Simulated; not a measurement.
The cell whose phonons are given is a generated cell of WC: the first start was made by placing the elements on the sites of a structure type, and the end was not matched to a known phase here, so it may be hypothetical. Known forms of WC include space group No. 187.

Phonons of a relaxed structure of WC by density-functional perturbation theory (low response-accuracy setting, no LO–TO term) at Γ and zone-boundary points with q components 0 or ½ of the primitive reciprocal vectors. All values below come from PBEsol (plane waves to 420 eV, PAW, scalar-relativistic). Γ-centred k-mesh 14×14×14, Fermi–Dirac smearing 0.05 eV. The values are rounded to 5 cm⁻¹; in metals and narrow-gap cells they move by 10 % and more with mesh and smearing.

```yaml
crystal:
  lattice:
    - [0.00000, 2.33041, 2.33041]
    - [2.33041, 0.00000, 2.33041]
    - [2.33041, 2.33041, 0.00000]
  atoms:
    - { symbol: W, position: [0.25000, 0.25000, 0.25000] }
    - { symbol: C, position: [0.00000, 0.00000, 0.00000] }
```

Space group F-43m (No. 216), zinc blende type.

Are there soft modes? Where, and how strong?

No instability shows at these points (nothing beyond 15i cm⁻¹, the threshold used here). Other wavevectors were not sampled, so this does not prove stability.

Give the phonon wavenumbers.


```csv
q,wavenumbers (cm⁻¹; i marks imaginary)
Γ,"0 (×3), 630 (×3)"
"L (½, 0, 0)","90 (×2), 185, 605 (×2), 665"
"X (½, ½, 0)","55 (×2), 195, 600 (×2), 695"
```

No spin polarisation in the result.
